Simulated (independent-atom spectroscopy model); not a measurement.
Data sheet for LiAsF₆ from an independent-atom model

Density 3.638 g/cm³ (from a DFT-relaxed cell); formula mass 196 g/mol; mass fractions Li 3.5 %, As 38.3 %, F 58.2 %.

**Core-loss edges.** Calculated core-loss signals from Born partial cross sections, each subshell integrated from its own tabulated edge; fine structure, white lines and giant resonances are missing. Listed are K, p, d and f edges from 35 to 3200 eV; where a pair is split by more than 0.35 of the window only the lower edge is given, and overlap of windows is ignored.

Conditions: 80 keV beam, collection semi-angle 50 mrad, window 200 eV.

```
edge (eV)  assignment  relative intensity  cross section (b)
       42     As M4,5               100.0             513000
       55        Li K                28.2             145000
      141     As M2,3                 8.2              42000
      685         F K                 3.6               3120
     1324     As L2,3                0.46               2360
```

**Photoelectron survey.** Simulated without chemical shifts from Dirac-Slater cross sections, dipole angular factors and TPP-2M paths; analyser transmission is flat. The TPP-2M gap parameter is set to 0, which shortens the paths if the solid is an insulator. Listed are full shells bound by more than 14 eV, with kinetic energy above 150 eV and area above 1 % of the strongest (a doublet is listed only if both partners pass the cuts on binding and kinetic energy, and then whole if its stronger partner passes 1 %); Auger lines and the 2s levels of N, O and F are left out, and shallow levels are bands in real solids.

Conditions: photon energy 1486.7 eV, 45° between source and analyser.

Peaks as binding energy (eV) (assignment, relative intensity): 41.7 (As 3d, 12.3), 141.2 (As 3p3/2, 16.0), 146.2 (As 3p1/2, 8.3), 204.7 (As 3s, 7.2), 685.4 (F 1s, 100.0).

**Photon attenuation.** Mixture-rule values, computed from tabulated elemental coefficients (Elam et al. 2002): photoabsorption, coherent and incoherent scattering.

```tsv
hν (keV)	μ/ρ (cm²/g)	half-value layer (mm)	photo (%)	coherent (%)	incoherent (%)
1.81	2124	0.000897	99.9	0.1	0.0
3.65	335.1	0.00569	99.4	0.6	0.0
17.48	26.08	0.0731	98.0	1.6	0.5
30	6.026	0.316	94.6	3.1	2.3
40	2.756	0.691	90.6	4.3	5.1
65.4	0.7788	2.45	75.6	6.6	17.8
100	0.3200	5.95	51.4	7.6	40.9
122.1	0.2330	8.18	38.7	7.3	54.0
140.5	0.1940	9.82	30.4	6.7	62.9
150	0.1800	10.6	26.9	6.4	66.7
```
